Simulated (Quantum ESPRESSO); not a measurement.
# Ca(BH$_{4}$)$_{2}$: field gradients at the nuclei

```yaml
crystal:
  lattice:
    - [6.80597, 0.00000, 0.00000]
    - [0.00000, 6.80597, 0.00000]
    - [0.00000, 0.00000, 4.36132]
  atoms:
    - { symbol: Ca, position: [0.50000, 0.00000, 0.01722] }
    - { symbol: Ca, position: [0.00000, 0.50000, 0.51722] }
    - { symbol: B, position: [0.21355, 0.31173, 0.02333] }
    - { symbol: B, position: [0.68827, 0.21355, 0.52333] }
    - { symbol: B, position: [0.78645, 0.68827, 0.02333] }
    - { symbol: B, position: [0.31173, 0.78645, 0.52333] }
    - { symbol: H, position: [0.16638, 0.48550, 0.02412] }
    - { symbol: H, position: [0.51450, 0.16638, 0.52412] }
    - { symbol: H, position: [0.83362, 0.51450, 0.02412] }
    - { symbol: H, position: [0.48550, 0.83362, 0.52412] }
    - { symbol: H, position: [0.39168, 0.31845, 0.05637] }
    - { symbol: H, position: [0.68155, 0.39168, 0.55637] }
    - { symbol: H, position: [0.60832, 0.68155, 0.05637] }
    - { symbol: H, position: [0.31845, 0.60832, 0.55637] }
    - { symbol: H, position: [0.13421, 0.22002, 0.23128] }
    - { symbol: H, position: [0.77998, 0.13421, 0.73128] }
    - { symbol: H, position: [0.86579, 0.77998, 0.23128] }
    - { symbol: H, position: [0.22002, 0.86579, 0.73128] }
    - { symbol: H, position: [0.23302, 0.83081, 0.28030] }
    - { symbol: H, position: [0.16919, 0.23302, 0.78030] }
    - { symbol: H, position: [0.76698, 0.16919, 0.28030] }
    - { symbol: H, position: [0.83081, 0.76698, 0.78030] }
```
The cell comes from the Materials Project (a computed structure). It is Ca(BH4)2 in P4₂; whether this form has been observed was not checked. Stability against distortions was not tested.

Computed: field gradients by the PAW reconstruction of the field gradient on a scalar-relativistic PBE ground state (a modified build of Quantum ESPRESSO, JTH datasets), 30 Ha, k-mesh 4×4×5 through Γ.

```json
[
 {"site": "Ca (atoms 1, 2)", "site symmetry": "2", "Vzz (10²¹ V/m²)": "1.49", "η_Q": "0.64", "∣C_Q∣ (MHz)": "1.47 (⁴³Ca)"},
 {"site": "B (atoms 3, 4, 5, 6)", "site symmetry": "1", "Vzz (10²¹ V/m²)": "0.20", "η_Q": "0.86", "∣C_Q∣ (MHz)": "0.19 (¹¹B)"},
 {"site": "H1 (atoms 7, 8, 9, 10)", "site symmetry": "1", "Vzz (10²¹ V/m²)": "1.70", "η_Q": "0.17", "∣C_Q∣ (MHz)": "0.12 (²H)"},
 {"site": "H2 (atoms 11, 12, 13, 14)", "site symmetry": "1", "Vzz (10²¹ V/m²)": "1.77", "η_Q": "0.13", "∣C_Q∣ (MHz)": "0.12 (²H)"},
 {"site": "H3 (atoms 15, 16, 17, 18)", "site symmetry": "1", "Vzz (10²¹ V/m²)": "1.70", "η_Q": "0.13", "∣C_Q∣ (MHz)": "0.12 (²H)"},
 {"site": "H4 (atoms 19, 20, 21, 22)", "site symmetry": "1", "Vzz (10²¹ V/m²)": "1.71", "η_Q": "0.15", "∣C_Q∣ (MHz)": "0.12 (²H)"}
]
```

Quadrupole moments taken as inputs (sizes, barn, from the tables of PySCF and pymatgen): ⁴³Ca 0.0408, ¹¹B 0.0406, ²H 0.00286.

Principal values are ordered |Vxx| ≤ |Vyy| ≤ |Vzz|, η = (Vxx − Vyy)/Vzz, and C_Q = eQVzz/h is given by its size. Cores are frozen. Against all-electron runs on small test molecules, this scheme's |Vzz| missed by +19 % on B, −3 to +1 % on H. Ca had no test against all-electron runs. Static lattice: thermal averaging is not included.
